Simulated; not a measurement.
**How far is this Ga2BSb3 from the hull?**

These are results of DFT PBE, scalar-relativistic, plane waves, PAW, not measurements. Settings: cutoff 420 eV, Γ-centred meshes spaced at most about 0.3 Å⁻¹, and about 0.25 Å⁻¹ or finer for metals (2π included), Gaussian smearing. No spin polarisation.

Formation energies are uncorrected and refer to the elements' standard structures at the same level.

Temperature and zero-point effects are left out. These runs have no spin–orbit coupling, which can matter for Sb.

The competitors are the elements and 3 reference phases of this chemical system (from databases or known types: Ga3Sb, GaSb, GaSb3), relaxed at the same level; other known phases may be missing.

The candidate was reached from: Sn2Pd3Au type (P-3m1), changed on relaxing.

```cif
data_structure
_symmetry_space_group_name_H-M 'P6/mmm'
_symmetry_Int_Tables_number 191
_cell_length_a 5.2023
_cell_length_b 5.2023
_cell_length_c 5.5104
_cell_angle_alpha 90.000
_cell_angle_beta 90.000
_cell_angle_gamma 120.000
_cell_volume 129.16
loop_
_atom_site_label
_atom_site_type_symbol
_atom_site_symmetry_multiplicity
_atom_site_Wyckoff_symbol
_atom_site_fract_x
_atom_site_fract_y
_atom_site_fract_z
_atom_site_occupancy
Ga1 Ga 2 c 0.33333 0.66667 0.00000 1
B1 B 1 b 0.00000 0.00000 0.50000 1
Sb1 Sb 2 d 0.33333 0.66667 0.50000 1
Sb2 Sb 1 a 0.00000 0.00000 0.00000 1
```

The lowest competing mixture at this composition:

```tsv
phase	space group	source	share of atoms	ΔE_f (eV/atom)
B	-	element	0.1667	0.000
Sb	-	element	0.1667	-0.0015
GaSb	F-43m (No. 216)	Materials Project	0.6667	-0.166
```

The lowest database cell of Sb (-0.0015) lies slightly below the reference, hence the non-zero entry.

Question: What are the hull's energy here, the candidate's formation energy and its margin?

Answer: The hull lies at -0.111 eV/atom, the weighted sum of the last column. The candidate has 0.557 eV/atom, which is 0.67 eV/atom above it. The candidate matches no cell in the subsets of the Crystallography Open Database and the Materials Project at hand. The margin is far too high for a likely synthesis. It holds Sb–Sb nets (shortest 3.00 Å).
